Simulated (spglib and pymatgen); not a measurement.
The cell below is in an arbitrary setting: basis, origin, orientation and order of atoms are not standard.

```xyz
3
Lattice="-4.7753 2.7570 16.9506 0.0000 0.0000 16.9506 -1.5918 2.7570 0.0000" Properties=species:S:1:pos:R:3 pbc="T T T"
S     -2.2763     2.4728    16.7107
S     -2.2763     2.4728    13.5918
W     -3.8680     3.3918    15.1511
```

Problem. Reduce this cell to its standard setting and name the space group.

Solution. Hexagonal, point group -6m2, Pearson symbol hP3; the primitive cell holds 3 atoms. Sites, in one of the equivalent choices of origin:

Space group P-6m2 (No. 187); a = 3.184 Å, b = 3.184 Å, c = 16.951 Å, α = 90.00°, β = 90.00°, γ = 120.00°

```csv
atom,site,symmetry,x,y,z
W,1a,-6m2,0.0000,0.0000,0.0000
S,2h,3m.,0.3333,0.6667,0.0920
```

The structure is the DFT-relaxed one (GGA, GGA+U or r2SCAN) of Materials Project entry mp-1023937. By spglib and pymatgen, symprec 0.01 Å.
